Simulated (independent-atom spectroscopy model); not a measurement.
Calculated: specular X-ray reflectivity by Parratt recursion with Névot-Croce roughness and Henke factors; no beam divergence or background; θ is the grazing angle of incidence, not 2θ. Photon energy 6930.3 eV (λ = 1.7890 Å).

Q: A film of Cu lies on GaAs (density 5.32 g/cm³, roughness 0.54 nm). What thickness, density and surface roughness give this curve?

(θ (°), log₁₀ R): (0.080, 0.00), (0.110, -0.01), (0.140, -0.01), (0.170, -0.01), (0.200, -0.01), (0.230, -0.01), (0.260, -0.02), (0.290, -0.02), (0.320, -0.02), (0.350, -0.03), (0.380, -0.04), (0.410, -0.05), (0.440, -0.07), (0.470, -0.23), (0.500, -0.67), (0.530, -0.80), (0.560, -1.41), (0.590, -1.04), (0.620, -1.33), (0.650, -1.92), (0.680, -1.52), (0.710, -1.52), (0.740, -1.97), (0.770, -2.25), (0.800, -1.88), (0.830, -1.89), (0.860, -2.28), (0.890, -2.64), (0.920, -2.26), (0.950, -2.17), (0.980, -2.44), (1.010, -2.94), (1.040, -2.70), (1.070, -2.47), (1.100, -2.57), (1.130, -2.98), (1.160, -3.19), (1.190, -2.83), (1.220, -2.74), (1.250, -2.96), (1.280, -3.43), (1.310, -3.31), (1.340, -3.03), (1.370, -3.04), (1.400, -3.34), (1.430, -3.73), (1.460, -3.45), (1.490, -3.24), (1.520, -3.33), (1.550, -3.69)

A: The curve was made with thickness 34.1 nm, density 8.74 g/cm³ and roughness 0.46 nm. In a fit the fringe spacing fixes the thickness, the fringe contrast, and the critical angle where the film's is the higher one, the density, and the decay at high angle the roughness. Three successive clear minima on this grid, from 1.16° to 1.43°, give λ/(2Δsin θ) ≈ 38 nm without a refraction correction.
